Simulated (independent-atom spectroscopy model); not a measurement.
**BaSrCaFeO₆: microprobe k-ratios**

Material: BaSrCaFeO₆, density 4.897 g/cm³ (from a DFT-relaxed cell). k-ratios are calculated against notional pure-element standards by Monte Carlo with 8000 tracks; absorption is included, secondary fluorescence is not, and H to Be give no line. Absorption of lines under 1 keV comes from tables that are poor there, so their k-ratios are uncertain by tens of per cent; lines near an edge of the matrix are ill-defined too.

Beam 20 keV at normal incidence, take-off angle 52.5°.

```csv
line,mass share (%),k-ratio,k / mass fraction,escaping fraction,mean depth (nm)
Ba Lα,32.9,0.275,0.83,0.90,510
Sr Lα,21.0,0.148,0.70,0.58,590
Ca Kα,9.6,0.0955,0.99,0.87,540
Fe Kα,13.4,0.126,0.94,0.92,480
O Kα,23.0,0.0870,0.38,0.18,630
```

Run: 0.76 s of CPU time on 1 thread of Intel(R) Xeon(R) Processor @ 2.60GHz (shared host), peak memory 0.87 GiB. The time includes the standards where they had not yet been cached.
